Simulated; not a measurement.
# TlBr (Fm-3m), stationary points along a deformation path

Computed with DFT PBEsol, scalar-relativistic, plane waves, PAW. The runs took a 420 eV cutoff, a Γ-centred 8×8×8 mesh and Gaussian smearing (0.05 eV). Spin–orbit coupling is left out, which matters for the heavy elements here. No spin polarisation. Energies are free energies at this smearing, counted from the undisturbed cell; pressure is positive in compression.

Reference structure (as given, not relaxed at this level; it stands at -1.0 GPa; this rock-salt form isn't the usual structure):

```yaml
crystal:
  lattice:
    - [0.00000, 3.34204, 3.34204]
    - [3.34204, 0.00000, 3.34204]
    - [3.34204, 3.34204, 0.00000]
  atoms:
    - { symbol: Tl, position: [0.00000, 0.00000, 0.00000] }
    - { symbol: Br, position: [0.50000, 0.50000, 0.50000] }
```

At fixed volume and fractional coordinates, lengths along (0.577, 0.577, 0.577) are scaled against those across it; ρ is that ratio over its starting value. V = 37.328 Å³/atom. Δσ is the stress along the axis less the mean stress across it (compression positive).

```
    ρ  ΔE (meV/atom)  Δσ (GPa) space group
0.500           90.1      0.00        Pm-3m
0.600           78.6      0.90         R-3m
0.710           47.2      1.35         R-3m
0.850           13.2      0.95         R-3m
0.930            2.9      0.50         R-3m
1.000            0.0      0.00        Fm-3m
1.080            3.9     -0.68         R-3m
1.200           24.8     -1.95         R-3m
1.410          108.1     -4.95         R-3m
1.700          323.4    -10.11         R-3m
2.000          596.2    -10.04         R-3m
```

Problem. How does the stress give the slope of the energy, and where is the energy stationary?

Solution. Along the path d ln(length) is 2/3 d ln ρ on the axis and −1/3 d ln ρ across it, so dE/d ln ρ = −(2/3) V Δσ: the energy falls with ρ where Δσ is positive. Δσ vanishes or changes sign at ρ = 0.500 (Pm-3m, an end of the scan), at 90.1 meV/atom; at ρ = 1.000 (Fm-3m), a minimum at 0.0 meV/atom. Pairs of stationary points between two samples would go unseen, and could change a minimum read from distant neighbours into a maximum. At ρ = 0.500, 1.000 the cell is cubic, where symmetry alone makes the stress isotropic and the slope zero.

Problem. Which shear constant sets the curvature at ρ = 1?

Solution. For a cubic crystal E/V = (2/3) C (ln ρ)² with C = C44, so Δσ = −2C ln ρ. The parabola of Δσ against ln ρ through ρ = 0.930, 1 and 1.080 gives C ≈ 3.9 GPa with the ions clamped, rough because the steps are large. It is the stress–strain coefficient at this cell's pressure of -1.0 GPa, not the zero-pressure constant.

The gap closes along the scan, which can put kinks into the curve.

Run times: 11 of the runs behind this (PBEsol single point; inputs of 2 atoms) took 2.2 to 6 s of wall time each (median 4 s), on one thread (processor not recorded). Launch command: `dft run input.yaml --threads 1 --pin off --max-ram 1228MiB --backend cpu --events-out ev --progress --plain --runs-dir out`. The program was a development build.
